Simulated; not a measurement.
MnB₄:
```
CELL_PARAMETERS angstrom
      4.56641     0.00000     0.00000
      0.00000     5.33320     0.00000
      0.00000     0.00000     2.91748
ATOMIC_POSITIONS crystal
  Mn 0.50000 0.50000 0.50000
  Mn 0.00000 0.00000 0.00000
  B  0.66532 0.86909 0.50000
  B  0.33468 0.13091 0.50000
  B  0.16532 0.63091 0.00000
  B  0.83468 0.36909 0.00000
  B  0.73644 0.18393 0.50000
  B  0.26356 0.81607 0.50000
  B  0.23644 0.31607 0.00000
  B  0.76356 0.68393 0.00000
```
The run is spin-polarised; directions of the spins, atom by atom: ↑ ↑ 0 0 0 0 0 0 0 0.

Relaxed with PBEsol. Special points in fractions of this cell's reciprocal vectors: Γ (0.000, 0.000, 0.000); X (0.500, 0.000, 0.000); S (0.500, 0.500, 0.000); Y (0.000, 0.500, 0.000); Z (0.000, 0.000, 0.500); U (0.500, 0.000, 0.500); R (0.500, 0.500, 0.500); T (0.000, 0.500, 0.500).

Question: List the band energies nearest the Fermi level at these points for PBEsol in a plane-wave PAW code.

Answer: In eV from the Fermi level; about four levels below and three above (degenerate sets whole), none deeper than 8.9 eV; points with the same levels are listed once.

```tsv
k	below	above
Γ ↑	-1.93 -1.81 -1.34 -0.63	0.12 1.58 2.00
X ↑	-2.74 -2.74 -1.82 -1.82	0.49 0.49 0.90 0.90
S ↑	-1.52 -1.52 -0.97 -0.97	1.14 1.14 2.39 2.39
Y ↑	-3.02 -3.02 -1.46 -1.46	0.14 0.14 0.84 0.84
Z ↑	-1.72 -1.72 -0.34 -0.34	0.76 0.76 1.15 1.15
U ↑	-1.59 -1.59 -0.28 -0.28	0.80 0.80 1.65 1.65
R ↑	-2.14 -2.14 -0.39 -0.39	0.13 0.13 3.31 3.31
T ↑	-2.77 -2.77 -0.32 -0.32	1.06 1.06 2.04 2.04
Γ ↓	-1.62 -1.21 -0.96 -0.16	0.11 1.59 2.36
X ↓	-2.51 -2.51 -1.44 -1.44	0.72 0.72 1.13 1.13
S ↓	-1.16 -1.16 -0.95 -0.95	1.47 1.47 2.64 2.64
Y ↓	-2.79 -2.79 -0.93 -0.93	0.42 0.42 1.11 1.11
Z ↓	-3.40 -3.40 -1.43 -1.43	0.72 0.72 1.01 1.01
U ↓	-2.53 -2.53 -1.25 -1.25	0.78 0.78 0.80 0.80
R ↓	-3.09 -3.09 -1.89 -1.89	0.34 0.34 0.70 0.70
T ↓	-4.29 -4.29 -2.47 -2.47	0.73 0.73 1.37 1.37
```

Space group Pnnm. The workflow started from a Materials Project entry (that database holds measured and hypothetical structures alike); the Crystallography Open Database copy checked does not list it. COD files the formula under space group No. 12. Whether it is the stable phase at ambient conditions was not checked. The PBEsol relaxation kept the symmetry of its start; whether a distortion lowers the energy is not shown. Magnetic state: ferromagnetic, which is not the lowest found: of 5 collinear starts compared on coarse meshes, two antiferromagnetic orders came out slightly lower in energy (-896.2175 against -896.2165 eV/atom). The levels above hold for the ferromagnetic state only.

Potentials: the later of the program's two PAW sets.
